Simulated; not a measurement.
Values for one crystal, relaxed and computed with plane-wave PAW r²SCAN; other levels are named.

* **Volume per atom**: 23.30 Å³
* **Electronic character**: metallic (no gap)
* **Density of states at the Fermi level**: 0.37 states/eV per atom (mean over ±0.08 eV)
* **Mechanical stability**: stable (all eigenvalues of C positive)
* **Bulk modulus (Birch–Murnaghan fit)**: 37.2 GPa
* **Pressure derivative B′**: 3.9
* **Elastic constants (relaxed ions, GPa)**: C11 = 69.8, C12 = 26.8, C13 = 14.7, C33 = 83.2, C44 = 2.1

### Question
Pick the material that matches.
(A) Ca, nearly bcc (W type)
(B) Mg, P6/mmm (Mg on 2e, Mg on 2d, Mg on 3f)
(C) Cr, simple cubic
(D) Ni, bcc (W type)

### Answer
B, Mg, P6/mmm (Mg on 2e, Mg on 2d, Mg on 3f)

The start of the workflow was typed in or built on a structure type; the Crystallography Open Database copy checked does not list it. It is not the phase usual at ambient conditions (space group No. 194). The cell was relaxed with r²SCAN under the symmetry of its start; its stability against distortions is not shown here. As this level gives no gap, shear constants depend on the k-mesh and smearing (Fermi–Dirac, 0.1 eV here).

Potentials: the later of the program's two PAW sets.
